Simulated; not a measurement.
LiNbO$_{3}$:
```xyz
10
Lattice="2.5913 1.4961 4.5494 -2.5913 1.4961 4.5494 0.0000 -2.9921 4.5494" Properties=species:S:1:pos:R:3 pbc="T T T"
Li     0.0000     0.0000    10.2361
Li     0.0000     0.0000     3.4120
Nb     0.0000     0.0000     0.0000
Nb     0.0000     0.0000     6.8241
O     -0.6241     1.4961     7.9614
O      0.6241    -1.4961     5.6867
O     -0.9836    -1.2885     7.9614
O      0.9836     1.2885     5.6867
O      1.6077    -0.2076     7.9614
O     -1.6077     0.2076     5.6867
```

Relaxed with PBEsol.

Question: Give the optical modes at the zone centre with their infrared activity from DFPT, PBEsol (plane waves, PAW).

Answer: Transverse frequencies, without the LO–TO term; a row sums one degenerate level.

```csv
ω (cm⁻¹),degeneracy,IR ((D/Å)²/amu),activity,symmetry
202i,1,117.79,IR,A2u
101i,1,0.00,IR-inactive,A2g
100i,2,177.80,IR,Eu
65,1,28.69,IR,A2u
171,2,0.00,IR-inactive,Eg
183,2,3.12,IR,Eu
274,1,0.00,IR-inactive,A1u
379,1,0.00,IR-inactive,A1g
381,2,47.90,IR,Eu
405,1,0.00,IR-inactive,A2g
408,2,0.00,IR-inactive,Eg
417,1,0.00,IR-inactive,A1u
421,2,56.51,IR,Eu
465,1,59.50,IR,A2u
470,2,0.00,IR-inactive,Eg
512,2,59.69,IR,Eu
559,2,0.00,IR-inactive,Eg
872,1,0.00,IR-inactive,A2g
```

Question: How high does the top mode go among those that the LO–TO term moves?

Answer: 823 cm⁻¹ for q along x, 823 cm⁻¹ for q along y, 819 cm⁻¹ for q along z.

Space group R-3c. The first step of the workflow began from a Materials Project structure, measured or hypothetical; the Crystallography Open Database files this formula in space group No. 167, but the cells were not matched. It is not the phase usual at ambient conditions (space group No. 161). The cell was relaxed with PBEsol under the symmetry of its start. At this level the phase is dynamically unstable (imaginary phonons). The run is not spin-polarised.

Potentials: the earlier of the program's two PAW sets. The files were generated under PBE; for other functionals the program regenerates the frozen cores, and for LDA and PBEsol the local potential too.
